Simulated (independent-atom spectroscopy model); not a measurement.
Calculated: angle-resolved photoelectron peak ratio of a uniform film on a substrate, with effective attenuation lengths from TPP-2M inelastic mean free paths (nominal band gaps) corrected for elastic scattering by the single-scattering albedo, Dirac-Hartree-Slater cross sections, magic-angle geometry in the dipole approximation. Angles are from the surface normal. Film LiNbO₃ (4.4 g/cm³) on SrTiO₃ (5.12 g/cm³), photon energy 1486.7 eV, peaks Nb 3p3/2 (film) and Ti 2p3/2 (substrate).

Attenuation lengths: 1.96 nm for the film peak in the film, 1.82 nm for the substrate peak in the film and 1.69 nm in the substrate.

Q: The model is R = R∞·[1 − exp(−d/(L_f cos θ))]/exp(−d/(L_s cos θ)), with L_f and L_s the lengths of the film and substrate peaks in the film, and R∞ = 1.350 the ratio of the two bulk signals. How thick is the film?

| emission angle (°) | film/substrate ratio |
| --- | --- |
| 0 | 46.2 |
| 10 | 48.9 |
| 20 | 58.5 |
| 30 | 81.5 |
| 40 | 141 |
| 45 | 208 |

A: d = 6.5 nm. At normal emission 1 − exp(−d/L_f) = 0.964 and exp(−d/L_s) = 0.0282, which gives R ≈ 46.2.
